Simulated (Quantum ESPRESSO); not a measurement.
Field gradients of Cs₂NaScCl₆ from PBE PAW (JTH datasets; density from pw.x of a modified build of Quantum ESPRESSO, gradients reconstructed from it by a script). The input of pw.x:

```
&CONTROL
  calculation = 'scf'
  prefix = 'x'
  pseudo_dir = './pseudo'
  outdir = './out'
  tprnfor = .true.
/
&SYSTEM
  ibrav = 0
  nat = 10
  ntyp = 4
  ecutwfc = 60
  ecutrho = 240
  occupations = 'fixed'
  nbnd = 44
/
&ELECTRONS
  conv_thr = 1e-11
/
ATOMIC_SPECIES
Cs 132.905 Cs.GGA_PBE-JTH.UPF
Na 22.990 Na.GGA_PBE-JTH.UPF
Sc 44.956 Sc.GGA_PBE-JTH.UPF
Cl 35.450 Cl.GGA_PBE-JTH.UPF
CELL_PARAMETERS angstrom
   -0.000000000000     5.385794700000     5.225820600000
    5.385794700000    -0.000000000000     5.225820600000
    5.385794700000     5.385794700000     0.000000000000
ATOMIC_POSITIONS crystal
Cs     0.750000000000     0.750000000000     0.750000000000
Cs     0.250000000000     0.250000000000     0.250000000000
Na     0.500000000000     0.500000000000     0.500000000000
Sc     0.000000000000     0.000000000000     0.000000000000
Cl     0.766421766300     0.233578233700     0.233578233700
Cl     0.233578233700     0.766421766300     0.766421766300
Cl     0.233578233700     0.766421766300     0.233578233700
Cl     0.766421766300     0.233578233700     0.766421766300
Cl     0.238219956600     0.238219956600     0.761780043400
Cl     0.761780043400     0.761780043400     0.238219956600
K_POINTS automatic
4 4 4 0 0 0
```
The cell was made here from a computed Materials Project entry: strained by -2 % along the cube axis and by +1 % across it, atoms relaxed (PBE without dispersion, pw.x of Quantum ESPRESSO, symmetry kept). The parent is Cs2NaScCl6 in Fm-3m; whether this form has been observed was not checked. Stability against distortions was not tested. The run has no spin polarisation.

Vzz is the sum of three terms, each taken along its main axis: the smooth valence density, the ions (nucleus and frozen core) with the augmentation charges of all other spheres, and the all-electron minus smooth density in the atom's own sphere. The split hangs on the datasets.  Cores are frozen. Against all-electron runs on small test molecules, this scheme's |Vzz| missed by −11 % on Sc, −3 to −9 % on Cl. Na had no test against all-electron runs.

```json
[
 {"site": "Na (atom 3)", "smooth valence density": "-0.037", "ions and other spheres": "0.035", "own sphere": "?", "Vzz (a.u.)": "?"},
 {"site": "Sc (atom 4)", "smooth valence density": "-0.010", "ions and other spheres": "0.010", "own sphere": "?", "Vzz (a.u.)": "?"},
 {"site": "Cl1 (atoms 5, 6, 7, 8)", "smooth valence density": "-0.145", "ions and other spheres": "0.183", "own sphere": "?", "Vzz (a.u.)": "?"},
 {"site": "Cl2 (atoms 9, 10)", "smooth valence density": "-0.164", "ions and other spheres": "0.199", "own sphere": "?", "Vzz (a.u.)": "?"}
]
```

Fill in the missing entries.


- Na (atom 3), own sphere: -0.039
- Na (atom 3), Vzz (a.u.): -0.041
- Sc (atom 4), own sphere: -0.052
- Sc (atom 4), Vzz (a.u.): -0.052
- Cl1 (atoms 5, 6, 7, 8), own sphere: 0.587
- Cl1 (atoms 5, 6, 7, 8), Vzz (a.u.): 0.625
- Cl2 (atoms 9, 10), own sphere: 0.572
- Cl2 (atoms 9, 10), Vzz (a.u.): 0.607
